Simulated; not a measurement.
The cell is COD entry 1010877, as deposited and not checked against the literature; nothing was relaxed. It differs from other determinations.

Input and log of a run on Na₂Te: DFT, PBE, all-electron LAPW, scalar-relativistic.

```yaml
crystal:
  lattice:
    - [0.0, 3.657, 3.657]
    - [3.657, 0.0, 3.657]
    - [3.657, 3.657, 0.0]
  atoms:
    - { symbol: Na, position: [0.25, 0.25, 0.25] }
    - { symbol: Na, position: [0.75, 0.75, 0.75] }
    - { symbol: Te, position: [0.0, 0.0, 0.0] }
kpoints:
  mp_grid: { grid: [10, 10, 10] }
  band_path:
    path:
      - [0.0, 0.0, 0.0]
      - [0.5, 0.0, 0.5]
      - [0.625, 0.25, 0.625]
      - [0.375, 0.375, 0.75]
      - [0.0, 0.0, 0.0]
      - [0.5, 0.5, 0.5]
      - [0.5, 0.25, 0.75]
      - [0.5, 0.0, 0.5]
    npoints: 8
scf:
  occupations: { method: fermi_dirac, width: 0.05 }
hamiltonian:
  xc: pbe
  pseudopotentials: { kind: all_electron, lapw: { basis_error: 0.001 } }
output:
  forces: true
  stress: true
  eigenvalues: true
  populations: true
  dos: { projected: true, de: 0.2, e_range: [-14, 8] }
```

Output:

```
Na: projections on atomic orbitals take those of the free atom 1s2 2s2 2p6 3s1, of charge +0.00 (hamiltonian.pseudopotentials.projection_atoms)
Te: projections on atomic orbitals take those of the free atom 1s2 2s2 2p6 3s2 3p6 3d10 4s2 4p6 4d10 5s2 5p4, of charge +0.00 (hamiltonian.pseudopotentials.projection_atoms)
LAPW: plane waves up to 6.170 Å⁻¹, error target 1.0e-3 eV per atom; small_component_spin mean_spin; Na in spheres of 1.473 Å, 9 of its electrons in bands, Dirac shells []; Te in spheres of 1.694 Å, 24 of its electrons in bands, Dirac shells []
Engine: dft
Pseudopotentials: kind: all_electron
Pseudopotential: Na, LAPW, valence charge 9, Koelling and Harmon's equation, gaussian nucleus
Pseudopotential: Te, LAPW, valence charge 24, Koelling and Harmon's equation, gaussian nucleus
Functional definition: PBE
  parameter kappa = 0.804
  parameter beta = 0.06672455060314922
  exchange = pbe_x(kappa = kappa, mu = beta*pi^2/3)
  correlation = pbe_c(beta = beta)
Crystal: 3 atoms, lattice volume = 97.815 Å³
Basis set: ecut = 145.05881070914918 eV, 387 PW (Γ), exchange–correlation at level 2
Bands: 26, of which v1, the nominal top of the filled ones, is band 21 counted from 1 (20 counted from 0)
Symmetry: 48 space group operations
Space group: Fm-3m (ITA 225), of the structure as read, at distance tolerance 4.6e-5 Å
k-points: 47 of 1000
Non-local potential: Na, projectors of the file, none
Non-local potential: Te, projectors of the file, none
Initial density: superposition of atomic densities (chi_scale 0.1, normalization cell, long waves kept (reshape's long-wave potential 0.00 eV rms))
Initial wavefunctions: plane waves of lowest kinetic energy (no species holds an atomic orbital)
Functional: x = pbe(κ = 0.804, μ = 0.2195149727645171), c = pbe(β = 0.06672455060314922)
iter 1 solved again at ethr=2.40e-3 eV; its pass at ethr=1.00e-1 eV (dr2=1.01e0 eV) is discarded
SCF iter   1: F=—  HF=-193727.654018 eV  |F-HF|=—  |Δ(HF+E_count)|=         —  Δρ=1.75e-2  dr2=1.01e0  ethr=2.40e-3  ⟨swp⟩=2.0  Hψ=7752  notcnv=0
preconditioner: auto → none  [insulator: Δε(μ)=2.554 eV  Ē_g=9.010 eV  σ=0.050 eV  W_gap=1.00  n_scr=14 (ndim 8)  ℏωp=10.6 eV  f_vac=0.088  D(μ)=0.00/eV (n_scr^D=0)  ε∞_Penn≈2.4]
iter 2 solved again at ethr=6.18e-5 eV; its pass at ethr=2.40e-3 eV (dr2=2.60e-2 eV) is discarded
SCF iter   2: F=—  HF=-193727.327250 eV  |F-HF|=—  |Δ(HF+E_count)|=   3.27e-1  Δρ=3.55e-3  dr2=2.59e-2  ethr=6.18e-5  ⟨swp⟩=2.0  Hψ=6258  notcnv=0
SCF iter   3: F=—  HF=-193727.325720 eV  |F-HF|=—  |Δ(HF+E_count)|=         —  Δρ=2.11e-3  dr2=1.24e-2  ethr=6.17e-5  ⟨swp⟩=2.0  Hψ=3713  notcnv=0
the basis was enlarged: its passes take 189.4 KiB over the memory plan, 1 of 1 planned eigensolver slots
SCF iter   4: F=—  HF=-193727.330652 eV  |F-HF|=—  |Δ(HF+E_count)|=   4.93e-3  Δρ=4.05e-4  dr2=3.01e-4  ethr=2.96e-5  ⟨swp⟩=2.7  Hψ=3742  notcnv=0
SCF iter   5: F=—  HF=-193727.331185 eV  |F-HF|=—  |Δ(HF+E_count)|=   5.33e-4  Δρ=6.32e-5  dr2=8.30e-6  ethr=7.16e-7  ⟨swp⟩=3.0  Hψ=3619  notcnv=0
SCF iter   6: F=—  HF=-193727.331211 eV  |F-HF|=—  |Δ(HF+E_count)|=   2.56e-5  Δρ=7.08e-6  dr2=8.98e-8  ethr=1.98e-8  ⟨swp⟩=3.0  Hψ=3666  notcnv=0
SCF iter   7: F=-193727.331211 eV  HF=-193727.331211 eV  |F-HF|=2.56e-9  |Δ(HF+E_count)|=   9.55e-8  Δρ=2.00e-6  dr2=7.68e-9  ethr=2.14e-10  ⟨swp⟩=3.0  Hψ=3647  notcnv=0
SCF 1 converged in 7 iterations: F = -193727.331211 eV  dr2 = 7.68e-9
NSCF: frozen V_eff on 57 k-points
SCF converged after 7 iterations
Free energy (F): -193727.331211 eV
Harris-Foulkes:  -193727.331211 eV  (|F-HF|=2.56e-9)
Internal energy: -193727.331211 eV  (E = F + TS)
E sigma→0 (E₀):  -193727.331211 eV
Fermi energy:    4.449215 eV
--- Per-component energies (eV) ---
  E_band       = -1667.095352
  E_kinetic    = 204103.741379
  E_xc         = -5574.935099
  E_electrostatic = -392256.137491  (all electrons and nuclei)
  E_smearing   = -0.000000  (= −TS)
  E_closure    = 0.000000  (closes the sum)
  E_atoms      = -193718.776523  (free atoms, spherical and without spin; not in F)
  Σ components = -193727.331211   (vs F -193727.331211, Δ=0.00e0)
  Basis errors (estimates in eV, not in F): energy 3.9e-4 per atom: plane waves 3.5e-4 (2.0e-4 summed), levels above the bands 1.4e-53, relativity 1.7e-8, radial functions 4.6e-5, core shells 3.8e-12; eigenvalues (radial functions only) 2.3e-6; not estimated: angular momenta, meshes, grids; target (lapw.basis_error) 1.0e-3; muffin-tin radii Na 1.473 Å, Te 1.694 Å
--- Forces (eV/Å), atoms counted from 1 ---
  atom   1  Na     0.00000000    -0.00000000     0.00000000
  atom   2  Na     0.00000000    -0.00000000     0.00000000
  atom   3  Te     0.00000000    -0.00000000    -0.00000000
  max |Σ_I F_I| component: 3.47e-18 eV/Å
--- Stress (GPa, compression-positive) ---
        0.155528       0.000000       0.000000
        0.000000       0.155528      -0.000000
        0.000000      -0.000000       0.155528
  P = ⅓ Tr σ = 0.1555 GPa (1.555 kbar)
--- Band table (eV; the first three rows and the last of 47) ---
  k-point 0: bands = ["-153.8952", "-103.9318", "-103.9318", "-103.9318", "-47.7565", "-47.7540", "-31.2649", "-31.2649", "-31.2649", "-31.2589", "-31.2589", "-19.6855", "-19.6855", "-19.6855", "-19.6673", "-19.6673", "-19.6673", "-5.8269", "3.3262", "3.3262", "3.3262", "5.3753", "9.0437", "9.0437", "9.0437", "10.8771"]
  k-point 1: bands = ["-153.8952", "-103.9318", "-103.9318", "-103.9318", "-47.7565", "-47.7540", "-31.2649", "-31.2649", "-31.2649", "-31.2589", "-31.2589", "-19.6852", "-19.6851", "-19.6851", "-19.6679", "-19.6677", "-19.6677", "-5.8070", "3.0332", "3.3062", "3.3062", "5.7052", "8.9355", "9.1237", "9.1237", "10.5723"]
  k-point 2: bands = ["-153.8952", "-103.9318", "-103.9318", "-103.9318", "-47.7563", "-47.7542", "-31.2649", "-31.2649", "-31.2649", "-31.2589", "-31.2589", "-19.6843", "-19.6839", "-19.6839", "-19.6696", "-19.6691", "-19.6691", "-5.7537", "2.4875", "3.2556", "3.2556", "6.2932", "8.8213", "9.2112", "9.2112", "10.3633"]
  k-point 46: bands = ["-153.8952", "-103.9318", "-103.9318", "-103.9318", "-47.7554", "-47.7551", "-31.2648", "-31.2648", "-31.2648", "-31.2589", "-31.2589", "-19.6922", "-19.6903", "-19.6807", "-19.6732", "-19.6640", "-19.6634", "-5.5332", "1.9801", "2.2956", "2.6268", "7.2852", "8.5005", "9.2720", "9.5295", "11.8849"]
--- Löwdin populations: 3 sites ---
  site symbol       q [e]
     0     Na     10.4129
     1     Na     10.4129
     2     Te     53.0994
  spilling = 0.001011 (of n_electrons = 74.000000)
```

Timing: the run behind this (3 atoms in its input) took 5.5 s of wall time on one thread (processor not recorded). The program was a development build.
